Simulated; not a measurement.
# Na$_{3}$TeH: phonons across the zone

Computed with an electronic-structure code, DFT PBE, scalar-relativistic, plane waves, PAW. Settings: 420 eV plane-wave cutoff, Γ-centred 6×6×6 mesh, fixed occupations. No spin polarisation. Phonons by linear response, acoustic sum rule imposed.

Relaxed structure:
```
Na Te H
1.0
     4.75905    0.00000    0.00000
     0.00000    4.75905    0.00000
     0.00000    0.00000    4.75905
Na Te H
3 1 1
Direct
  0.50000 0.00000 0.00000
  0.00000 0.50000 0.00000
  0.00000 0.00000 0.50000
  0.50000 0.50000 0.50000
  0.00000 0.00000 0.00000
```

The structure comes from a generated guess, relaxed at this level; another structure or a mixture of phases may lie lower. Spin–orbit coupling is left out, which matters for heavy elements.

Force constants from linear response on a 2×2×2 q mesh.

Problem. Is the structure dynamically stable on the q mesh?

Solution. Yes, on this mesh: no mode is imaginary.

Problem. Give the frequencies (cm⁻¹) at the zone-boundary points of high symmetry (interpolated where a point lies off the q mesh).

Solution.
```csv
point,q,frequencies
X,0.000 0.500 0.000,58 58 87 92 92 116 122 122 156 177 177 178 711 711 808
M,0.500 0.500 0.000,58 64 73 73 120 120 123 123 133 157 197 221 695 704 704
R,0.500 0.500 0.500,64 64 64 79 79 79 132 132 159 159 159 239 731 731 731
```

Run time: the PBE phonon run behind this needed 7 min (wall time) on one thread of Intel Xeon Platinum 8259CL (Skylake/Cascade Lake), with a peak memory of 1.1 GiB. Launch command: `dft run input.yaml --threads 1 --pin off --max-ram 2048MiB --backend cpu --events-out ev --progress --plain --runs-dir out`. The host was shared with other jobs. The program was a development build.
